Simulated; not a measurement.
Raman lines of transverse zone-centre modes from the unnamed program at the LDA level (PAW):

| ω (cm⁻¹) | relative intensity |
|---|---|
| 148 | 2.9 |
| 177 | 3.8 |
| 332 | 100 |
| 377 | 12 |
| 415 | 2.4 |
| 511 | 13 |
| 611 | 0.6 |
| 663 | 8.3 |

### Question
Which compound is it?
A) AlN, wurtzite
B) NbN, rock salt
C) Zr3N4, I-43d (N on 16c, Zr on 12a)
D) BN, P6_3mc (Pearson symbol hP12)

### Answer
C, Zr3N4, I-43d (N on 16c, Zr on 12a)

The LDA relaxation kept the symmetry of its start. No spin polarisation was allowed.

Potentials: the later of the program's two PAW sets.
